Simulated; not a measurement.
Input file for the unnamed code:

Unnamed-code input:
```yaml
crystal:
  lattice:
    - [4.0072962953, 0.0, 0.0]
    - [-2.0036481476, 3.4704203922, 0.0]
    - [0.0, 0.0, 6.5985939413]
  atoms:
    - { symbol: Ga, position: [0.3333333333, 0.6666666667, 0.9999390712] }
    - { symbol: Ga, position: [0.6666666667, 0.3333333333, 0.4999390712] }
    - { symbol: As, position: [0.3333333333, 0.6666666667, 0.3740609288] }
    - { symbol: As, position: [0.6666666667, 0.3333333333, 0.8740609288] }
kpoints:
  mp_grid: { grid: [6, 6, 3] }
hamiltonian:
  xc: hse06
  pseudopotentials: { paw: { folder: ./paw }, kind: paw }
scf:
  occupations: { method: fixed }
checkpoint: { read: static.run }
output: { bader: true, populations: true }
```

Output (shortened):

```
WARN checkpoint.read: basis.xc_grid differs: saved 2, current 1 (points along each axis for each point of the dense box …
WARN checkpoint.read: where the exact-exchange loop starts from the saved orbitals it accepts no state on its first cycle, because this run solves another …
Pseudopotentials: kind: paw
Pseudopotential: Ga, paw, valence charge 13
Pseudopotential: As, paw, valence charge 15
Functional definition: HSE06
davidson cushion auto → on  (no smearing: the cushion is to keep the highest requested band from converging to the state above it …
Crystal: 4 atoms, lattice volume = 91.767 Å³
Basis set: ecut = 420 eV, 1787 PW (Γ)
Bands: 34, of which v1, the nominal top of the filled ones, is band 28 counted from 1 (27 counted from 0)
Symmetry: 12 space group operations
Space group: P63mc (ITA 186), of the structure as read, at distance tolerance 4.5e-5 Å
k-points: 14 of 108 (time reversal used)
PAW frozen core: Ga, regenerated for the run's functional, and the local potential with it
PAW frozen core: As, regenerated for the run's functional, and the local potential with it
Initial density: read from a saved state, or passed on in memory by an earlier SCF of this step, an earlier step, the calling program or the single point that …
Initial wavefunctions: those read from a saved state, or passed on in memory by an earlier step or the calling program
Eigensolver: davidson
Functional: x = pbe(κ = 0.804, μ = 0.2195149727645171) + 0.25 (exact − pbe) at short range (hse, ω = 0.20786987370883472 Å⁻¹), c = pbe(β = 0.06672455060314922); HSE06 as pw.x's `hse` composes it (authors' and Libxc's form: `xc: wpbeh`)
Exchange kernel: α = 0.2500, screened, ω = 0.2079 Å⁻¹, Wigner–Seitz truncation, v(0) = 1046.1881 eV·Å³, q-mesh 6×6×3, nearest image of the exchange supercell L …
Frozen-core exchange: fock
iter 1 solved again at ethr=4.21e-10 eV; its pass at ethr=1.00e-1 eV (dr2=2.36e-7 eV) is discarded
SCF iter   1: F=—  HF=-17283.166447 eV  |F-HF|=—  |Δ(HF+E_count)|=         —  Δρ=2.37e-5  dr2=6.69e-7  ethr=4.21e-10  ⟨swp⟩=4.9  Hψ=2589  notcnv=0
preconditioner: auto → none
SCF iter   2: F=—  HF=-17283.166446 eV  |F-HF|=—  |Δ(HF+E_count)|=   2.32e-7  Δρ=8.18e-6  dr2=1.69e-6  ethr=4.21e-10  ⟨swp⟩=3.4  Hψ=1244  notcnv=0
SCF iter   3: F=—  HF=-17283.166392 eV  |F-HF|=—  |Δ(HF+E_count)|=   5.47e-5  Δρ=1.68e-5  dr2=3.26e-7  ethr=6.95e-11  ⟨swp⟩=4.1  Hψ=1998  notcnv=0
iter 4 solved again at ethr=2.64e-12 eV; its pass at ethr=6.95e-11 eV (dr2=1.48e-9 eV) is discarded
SCF iter   4: F=-17283.166392 eV  HF=-17283.166392 eV  |F-HF|=1.52e-9  |Δ(HF+E_count)|=   1.47e-7  Δρ=1.31e-6  dr2=2.98e-9  ethr=2.64e-12  ⟨swp⟩=2.8  Hψ=2693  notcnv=0
SCF 1 converged in 4 iterations: F = -17283.166392 eV  dr2 = 2.98e-9
hybrid outer 1: dexx = +9.565e-9 eV, tail = 6.62e-8 eV
Crystal: 4 atoms, lattice volume = 91.767 Å³
Initial density: handed on by an earlier stage of this run
Initial wavefunctions: those handed on with the density
Exchange kernel: α = 0.2500, screened, ω = 0.2079 Å⁻¹, Wigner–Seitz truncation, v(0) = 1046.1881 eV·Å³, q-mesh 6×6×3, nearest image of the exchange supercell L …
Frozen-core exchange: fock
SCF iter   1: F=—  HF=-17283.166391 eV  |F-HF|=—  |Δ(HF+E_count)|=         —  Δρ=4.31e-6  dr2=2.13e-8  ethr=1.79e-9  ⟨swp⟩=2.0  Hψ=1050  notcnv=0
preconditioner: auto → none
iter 2 solved again at ethr=1.00e-12 eV; its pass at ethr=3.51e-11 eV (dr2=4.80e-10 eV) is discarded
SCF iter   2: F=-17283.166391 eV  HF=-17283.166391 eV  |F-HF|=1.71e-10  |Δ(HF+E_count)|=   5.99e-9  Δρ=9.35e-7  dr2=1.59e-9  ethr=1.00e-12  ⟨swp⟩=4.0  Hψ=2710  notcnv=0
SCF 2 converged in 2 iterations: F = -17283.166391 eV  dr2 = 1.59e-9
hybrid outer 2: dexx = +4.473e-9 eV, tail = 4.26e-9 eV, Δε = 1.43e-4 eV (about 1.43e-4 eV left of the loop's levels)
hybrid SCF converged: 2 outer / 6 inner (+0 warm-up), last move |dexx| = 4.47e-9 eV, tail = 4.26e-9 eV
Stability not checked (fock_operator)
Free energy (F): -17283.166391 eV
Frozen-core exchange: fock
Harris-Foulkes:  -17283.166391 eV  (|F-HF|=1.71e-10)
Internal energy: -17283.166391 eV  (E = F + TS)
E sigma→0 (E₀):  -17283.166391 eV
Fermi energy:    7.424773 eV
--- Per-component energies (eV) ---
  E_band       = -799.585157
  E_kinetic    = 415.498017
  E_local      = -7381.184520  (includes V_loc(G=0)·N_el)
  E_nonlocal   = -973.675484
  E_hartree    = 4302.573970
  E_xc         = -215.820221
  E_vxc        = -208.045491  (∫ρ·V_xc dr)
  E_exx        = -218.640043  (= α·E_x^exact, valence–valence)
  E_paw        = -7848.209874  (= ΣΔE_a)
  E_vpaw       = -820.044799  (= ΣTr[D̂ρ^β])
  E_aug_tail   = -0.000476  (compensation charges beyond the density's cutoff)
  E_ewald      = -5362.411789
  E_core_change = -1.295972  (= ΣΔE_core)
  E_smearing   =  0.000000  (= −TS)
  E_closure    = 0.000000  (closes the sum)
  Σ components = -17283.166391   (vs F -17283.166391, Δ=3.64e-12)
  [band-id]    e_kinetic+e_local+e_nonlocal+2·e_hartree+e_vxc+2·e_exx+e_vpaw+e_augmentation_tail = -799.584899   (vs E_band -799.585157, Δ=2.58e-4)
--- Band table (eV; the first three rows and the last of 14) ---
  k-point 0: bands = ["-31.2420", "-31.2418", "-31.2386", "-31.2386", "-31.2382", "-31.2382", "-31.2290", "-31.2290", "-31.2285", "-31.2285", "-10.1314", "-10.0827", "-10.0794", "-10.0794", "-10.0679", "-10.0679", "-10.0112", "-10.0112", "-10.0012", "-10.0012", "-6.5294", "-4.6650", "0.1832", "6.0761", "6.0761", "7.2422", "7.4248", "7.4248", "8.7149", "8.8229"]
  k-point 1: bands = ["-31.2420", "-31.2418", "-31.2385", "-31.2385", "-31.2383", "-31.2383", "-31.2289", "-31.2289", "-31.2286", "-31.2286", "-10.1193", "-10.0950", "-10.0769", "-10.0769", "-10.0712", "-10.0712", "-10.0083", "-10.0083", "-10.0034", "-10.0034", "-6.1946", "-5.3192", "1.5576", "4.4806", "6.3524", "6.3524", "7.0111", "7.0111", "9.1908", "9.9867"]
  k-point 2: bands = ["-31.2418", "-31.2416", "-31.2387", "-31.2385", "-31.2383", "-31.2381", "-31.2290", "-31.2288", "-31.2285", "-31.2283", "-10.1386", "-10.0935", "-10.0774", "-10.0744", "-10.0615", "-10.0612", "-10.0135", "-10.0108", "-10.0044", "-10.0000", "-6.2269", "-4.4295", "0.3218", "4.2231", "5.1005", "5.5543", "6.8381", "7.0400", "9.9370", "10.2425"]
  k-point 13: bands = ["-31.2413", "-31.2413", "-31.2383", "-31.2383", "-31.2383", "-31.2380", "-31.2285", "-31.2284", "-31.2284", "-31.2283", "-10.1434", "-10.1434", "-10.0610", "-10.0530", "-10.0530", "-10.0502", "-10.0110", "-10.0090", "-10.0090", "-10.0054", "-4.0298", "-4.0298", "0.2881", "0.2881", "2.8999", "3.7781", "5.1610", "5.1610", "10.8358", "10.8358"]
  band table: 30 of 30 bands, residual norms ≤ 1.0e-3 eV
  guard bands above this table: 4 of the run's 34 bands. The solve was not asked for them (output.publish_guard_bands: true or output.eigenvalues …
--- Löwdin populations: 4 sites ---
  site symbol       q [e]
     0     Ga     12.8719
     1     Ga     12.8719
     2     As     15.0910
     3     As     15.0910
  spilling = 0.001324 (of n_electrons = 56.000000)
--- Bader charges: 4 sites ---
  site symbol  charge [e]  shift [e]
     0     Ga      0.8235     0.0005
     1     Ga      0.8235     0.0005
     2     As     -0.8235     0.0005
     3     As     -0.8235     0.0005
  shift: an alarm, by how much a part of what the PAW files miss would move the charge. Where it is large, compare
  with a run on PAW files of another source; a small one proves nothing
  estimated error of the sums over rays = 5.2e-4 e
```

Cost: around 50 core-seconds (rough) on shared cores.

Space group P6_3mc (wurtzite). The workflow started from a Materials Project entry (that database holds measured and hypothetical structures alike); the Crystallography Open Database copy checked does not list it. It is not the phase usual at ambient conditions (space group No. 216). The HSE06 relaxation kept the symmetry of its start; its stability against distortions is not shown here. Scalar-relativistic: spin–orbit coupling is off unless named, which matters more the heavier the elements.

Potentials: the earlier of the program's two PAW sets. The files were generated under PBE; for other functionals the program regenerates the frozen cores, and for LDA and PBEsol the local potential too.

The unnamed code is a plane-wave DFT program.
